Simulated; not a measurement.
CuI₂:
```
CELL_PARAMETERS angstrom
      3.95653     0.00000     0.00000
     -1.97827     3.42646     0.00000
      0.00000     0.00000     6.53960
ATOMIC_POSITIONS crystal
  Cu 0.00000 0.00000 0.00000
  I  0.33333 0.66667 0.23938
  I  0.66667 0.33333 0.76062
```
The run is spin-polarised; directions of the spins, atom by atom: ↑ ↑ ↑.

Relaxed with r²SCAN+D4. Special points in fractions of this cell's reciprocal vectors: Γ (0.000, 0.000, 0.000); M (0.500, 0.000, 0.000); K (0.333, 0.333, 0.000); A (0.000, 0.000, 0.500); L (0.500, 0.000, 0.500); H (0.333, 0.333, 0.500).

Problem. List the band energies nearest the Fermi level at these points for plane-wave PAW r²SCAN+D4.

Solution. In eV from the Fermi level; about four levels below and three above (degenerate sets whole), none deeper than 8.9 eV; points with the same levels are listed once.

| k | below | above |
|---|---|---|
| Γ ↑ | -0.80 -0.80 -0.69 -0.21 -0.21 | 4.07 5.03 6.92 6.92 |
| M ↑ | -2.44 -2.44 -2.31 -0.83 -0.24 | 3.26 5.57 5.90 |
| K ↑ | -2.10 -2.10 -1.30 -1.30 | 3.28 7.94 8.25 8.25 |
| A ↑ | -0.93 -0.93 -0.06 -0.06 | 5.18 5.26 6.68 6.68 |
| L ↑ | -2.21 -2.06 -0.58 -0.56 | 3.04 5.21 5.93 |
| H ↑ | -2.24 -2.24 -0.51 -0.51 | 4.53 5.98 5.98 |
| Γ ↓ | -2.12 -0.48 -0.48 -0.40 | 0.36 0.36 4.15 |
| M ↓ | -2.16 -2.14 -2.07 -0.27 | 0.34 3.37 5.64 |
| K ↓ | -1.85 -1.85 -0.64 -0.64 | 3.37 8.14 8.39 8.39 |
| A ↓ | -2.24 -2.24 -1.94 -0.62 -0.62 | 0.51 0.51 5.30 |
| L ↓ | -2.14 -2.08 -1.96 -1.83 | 0.01 0.03 3.13 |
| H ↓ | -2.62 -2.62 -2.20 -1.99 -1.99 | 0.06 0.06 4.69 |

Space group P-3m1 (CdI2 type). The start of the workflow was typed in or built on a structure type; neither database checked (COD, Materials Project) lists it. The crystal is hypothetical: copper(II) iodide decomposes to CuI and iodine. Symmetry was held in the r²SCAN+D4 relaxation; whether a distortion lowers the energy is not shown. Magnetic state: ferromagnetic, the only order run, not a proven ground state. The moment is spread over Cu and both I atoms. The cell computed holds one Cu atom, so no antiferromagnetic order between Cu atoms was within reach. Other orbital occupations within this spin state were not tried. No Hubbard U is applied. The compound may be a true metal, but semilocal functionals without U, or a wrong spin order, can also close a gap. Scalar-relativistic: spin–orbit coupling is off unless named, which matters more the heavier the elements.

Potentials: the earlier of the program's two PAW sets.
